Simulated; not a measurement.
One stationary structure of C: a hypothetical crystal started from the double-hcp (dhcp) prototype, neither graphite nor diamond. Space group P6₃/mmc (No. 194). These are r2SCAN (plane waves to 500 eV, PAW, scalar-relativistic) values and carry that method's errors.

Space group P6₃/mmc (No. 194); a = b = 2.5040 Å, c = 4.2517 Å, α = β = 90.00°, γ = 120.00°

```tsv
atom	site	symmetry	x	y	z
C	2a	-3m.	0.0000	0.0000	0.0000
C	2d	-6m2	0.6667	0.3333	0.2500
```

For C, the volume per atom is 5.77 Å³ and the density is 3.46 g/cm³. The band gap is no gap (metallic) and the density of states at the Fermi level comes out as about 0.16 states/eV/atom (0.05 eV Fermi–Dirac broadening, 21×21×11 k-mesh). The shortest distances is C–C 1.79 Å and the k-mesh comes out as 21×21×11.

Band energies at high-symmetry points (eV from the Fermi level; labels of this space group; no spin-orbit coupling), from −5 eV up to 4.1 eV:

| point | energies |
|---|---|
| Γ | -1.62 -1.62 -1.02 1.73 1.73 3.51 3.51 |
| M | 1.26 1.33 3.20 |
| K | -4.77 -4.77 |
| A | -0.38 -0.38 -0.38 -0.38 |
| L | -3.99 -3.99 -2.91 -2.91 -0.43 -0.43 |
| H | -0.69 -0.69 0.35 0.35 |

The run was done without spin polarisation, so magnetic states were not tried.

The run could not lose the symmetry of its start.

All atoms sit on sites fixed by symmetry, so only the cell could relax.
